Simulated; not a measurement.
# How far is this Li3Ga2 from the hull?

All numbers below come from an electronic-structure code, DFT PBE, scalar-relativistic, plane waves, PAW. All cells share a 420 eV cutoff and Γ-centred k meshes spaced at most about 0.3 Å⁻¹ (about 0.25 or finer for metals, 2π included). No spin polarisation.

The zero of energy is the elements' standard structures at the same level; no fitted shifts are applied.

Temperature and zero-point effects are left out.

The competitors are the elements and 8 reference phases of this chemical system (from databases or known types: Li2Ga, Li2Ga7, Li3Ga, Li3Ga2, Li5Ga4, LiGa, LiGa2, LiGa3), relaxed at the same level; other known phases may be missing.

The candidate was reached from: close-packed layers stacked ABACB.

```
Li Ga
1.0
     3.00854    0.00000    0.00000
    -1.50427    2.60547    0.00000
     0.00000    0.00000   11.71605
Li Ga
3 2
Direct
  0.33333 0.66667 0.99522
  0.66667 0.33333 0.21372
  0.33333 0.66667 0.43249
  0.00000 0.00000 0.61660
  0.66667 0.33333 0.81126
```

**Question.** Is it stable, and against what?

**Answer.** Not the lowest form: another structure of the same formula lies lower. Its formation energy is -0.097 eV/atom. The lowest competing phase at this composition is this:

```csv
phase,space group,source,share of atoms,ΔE_f (eV/atom)
Li3Ga2,R-3m (No. 166),Materials Project,1.0000,-0.330
```

The candidate lies 0.23 eV/atom above this phase. The candidate matches no cell in the subsets of the Crystallography Open Database and the Materials Project at hand. A phase this far over the hull is unlikely to be made.
